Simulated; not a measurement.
# Gradients in MgCl2O8 at several cell volumes

Reference cell: a COD entry, its atoms then relaxed with PBE in this cell.

```cif
data_MgCl2O8
_symmetry_space_group_name_H-M 'P2_1/c'
_symmetry_Int_Tables_number 14
_cell_length_a 4.8571
_cell_length_b 8.4172
_cell_length_c 7.8730
_cell_angle_alpha 90.000
_cell_angle_beta 118.770
_cell_angle_gamma 90.000
loop_
_atom_site_label
_atom_site_type_symbol
_atom_site_symmetry_multiplicity
_atom_site_Wyckoff_symbol
_atom_site_fract_x
_atom_site_fract_y
_atom_site_fract_z
Mg Mg 2 a 0.0000 0.0000 0.0000
Cl Cl 4 e 0.3088 0.3310 0.2478
O7 O 4 e 0.2793 0.1594 0.2135
O11 O 4 e 0.0543 0.3810 0.2862
O15 O 4 e 0.6095 0.3559 0.4267
O19 O 4 e 0.2967 0.4144 0.0870
```

One atom of each set is listed.

All values are calculated (DFT, PBE, plane waves and PAW, scalar-relativistic, 420 eV cutoff, Γ-centred 5×3×3 k-points, Fermi–Dirac smearing 0.02 eV), not measured.

The cell is scaled uniformly, and the ions keep their fractional positions. Five of the sites with a gradient are followed.

Problem. How do the gradients (10²¹ V/m²) respond?

Solution. 

```json
{"V/V₀": "0.95", "Mg V_zz (η)": "-0.21 (0.41)", "Cl V_zz (η)": "-2.35 (0.54)", "O7 V_zz (η)": "18.83 (0.08)", "O11 V_zz (η)": "18.86 (0.09)", "O15 V_zz (η)": "19.08 (0.04)"}
{"V/V₀": "1.00", "Mg V_zz (η)": "-0.21 (0.38)", "Cl V_zz (η)": "-2.08 (0.63)", "O7 V_zz (η)": "19.89 (0.08)", "O11 V_zz (η)": "19.92 (0.09)", "O15 V_zz (η)": "20.1 (0.05)"}
{"V/V₀": "1.02", "Mg V_zz (η)": "-0.21 (0.41)", "Cl V_zz (η)": "-1.97 (0.67)", "O7 V_zz (η)": "20.3 (0.08)", "O11 V_zz (η)": "20.3 (0.09)", "O15 V_zz (η)": "20.5 (0.05)"}
{"V/V₀": "1.03", "Mg V_zz (η)": "-0.21 (0.44)", "Cl V_zz (η)": "-1.92 (0.69)", "O7 V_zz (η)": "20.5 (0.08)", "O11 V_zz (η)": "20.5 (0.09)", "O15 V_zz (η)": "20.7 (0.05)"}
{"V/V₀": "1.04", "Mg V_zz (η)": "-0.22 (0.46)", "Cl V_zz (η)": "-1.87 (0.72)", "O7 V_zz (η)": "20.7 (0.08)", "O11 V_zz (η)": "20.7 (0.09)", "O15 V_zz (η)": "20.9 (0.05)"}
```

Logarithmic slopes d ln|V_zz|/d ln V over the series, for the sites that change steadily: Cl -2.5, O7 1.0, O11 1.0, O15 1.0. Point charges on a uniformly scaled lattice would give −1; charge that moves in the bonds makes the difference.

The atoms aren't relaxed in the scaled cells (forces up to 1.5 eV/Å): every bond scales with the cell, where a real crystal would keep its stiff bonds nearly fixed.

Time and hardware: 5 timed runs behind this (inputs of 22 atoms) needed 41 s to 2.8 min of wall time each (median 47 s), on 2 threads of Arm Neoverse N1. Launch command: `dft run input.yaml --threads 2 --pin off --max-ram 5120MiB --backend cpu --events-out ev --progress --plain --runs-dir out`. The hosts were shared with other jobs. The program was a development build.
